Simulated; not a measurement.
Zr₂CO₂:
```
CELL_PARAMETERS angstrom
      3.30701     0.00000     0.00000
     -1.65350     2.86395     0.00000
      0.00000     0.00000    36.00000
ATOMIC_POSITIONS crystal
  O  0.33333 0.66667 0.43564
  Zr 0.66667 0.33333 0.46116
  C  0.00000 0.00000 0.50000
  Zr 0.33333 0.66667 0.53884
  O  0.66667 0.33333 0.56436
```
Free-standing layer in the xy plane with vacuum along z and no interaction between images.

In-plane strain on the PBE-relaxed layer, atoms relaxed; PBE in a plane-wave PAW code. Band edges on the k-mesh, from the upper vacuum level. Strained cells keep their symmetry and size, so buckling under compression is not allowed; words on stability below refer to the unstrained layer.

| strain x / y (%) | ΔE (meV/atom) | tension xx (N/m) | tension yy (N/m) | thickness (Å) | VBM (eV) | CBM (eV) |
|---|---|---|---|---|---|---|
| -4 / -4 | [?] | [?] | [?] | [?] | [?] | [?] |
| -2 / -2 | 16.9 | -7.39 | -7.39 | 4.72 | -5.47 | -4.67 |
| -1 / 0 | 1.6 | -2.72 | -0.80 | 4.66 | -5.34 | -4.47 |
| 0 / 0 | 0.0 | 0.00 | 0.00 | 4.63 | -5.34 | -4.37 |
| 1 / 0 | 1.5 | 2.58 | 0.77 | 4.61 | -5.28 | -4.31 |
| 2 / 2 | 15.7 | 6.37 | 6.37 | 4.55 | -5.22 | -4.12 |
| 4 / 4 | [?] | [?] | [?] | [?] | [?] | [?] |

**Question.** Complete the blanks.

**Answer.** 
- 4 / 4, ΔE (meV/atom): 60.3
- 4 / 4, tension xx (N/m): 11.81
- 4 / 4, tension yy (N/m): 11.81
- 4 / 4, thickness (Å): 4.47
- 4 / 4, VBM (eV): -5.11
- 4 / 4, CBM (eV): -3.90
- -4 / -4, ΔE (meV/atom): 69.7
- -4 / -4, tension xx (N/m): -15.86
- -4 / -4, tension yy (N/m): -15.86
- -4 / -4, thickness (Å): 4.82
- -4 / -4, VBM (eV): -5.61
- -4 / -4, CBM (eV): -5.01

Space group P-3m1 (M2XT2 MXene (fcc sites)-type). The layer was typed in or built on a layer type; whether it exists free-standing was not checked. The PBE relaxation kept the symmetry of its start; its stability against distortions is not shown here. No spin polarisation was allowed. Scalar-relativistic: spin–orbit coupling is off unless named, which matters more the heavier the elements.

Potentials: the later of the program's two PAW sets.

Edges and masses are those of Kohn–Sham bands, whose gap is no quasiparticle gap.
